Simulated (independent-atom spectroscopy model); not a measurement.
## X-ray reflectivity of MgO / Si

Model calculation of the specular X-ray reflectivity by Parratt recursion with Névot-Croce roughness and Henke factors; no beam divergence or background; θ is the grazing angle of incidence, not 2θ. Photon energy 17479.3 eV; layers from the top.

```csv
layer,density (g/cm³),thickness (nm),roughness of its top (nm)
MgO,3.46,51.9,0.83
Si,2.33,substrate,0.52
```

```csv
θ (°),log₁₀ R
0.06,0.00
0.07,0.00
0.08,0.00
0.09,0.00
0.1,0.00
0.11,0.00
0.12,-0.01
0.13,-1.21
0.14,-0.68
0.15,-1.28
0.16,-1.07
0.17,-1.96
0.18,-1.47
0.19,-1.62
0.2,-2.36
0.21,-1.86
0.22,-1.94
0.23,-2.65
0.24,-2.30
0.25,-2.18
0.26,-2.68
0.27,-2.86
0.28,-2.47
0.29,-2.66
0.3,-3.33
0.31,-2.89
0.32,-2.76
0.33,-3.20
0.34,-3.54
0.35,-3.04
0.36,-3.11
0.37,-3.75
0.38,-3.59
0.39,-3.25
0.4,-3.48
0.41,-4.22
0.42,-3.68
0.43,-3.50
0.44,-3.89
0.45,-4.48
0.46,-3.82
0.47,-3.77
0.48,-4.33
0.49,-4.56
0.5,-3.99
0.51,-4.05
0.52,-4.80
0.53,-4.62
0.54,-4.18
0.55,-4.36
```

The reflectivity stays below one half from 0.13° on. Away from its ends the grid shows 13 minima deeper than 0.02 in log₁₀ R, and log₁₀ R is -4.4 at 0.55°. Above the critical angle this step would barely resolve the fastest fringes.
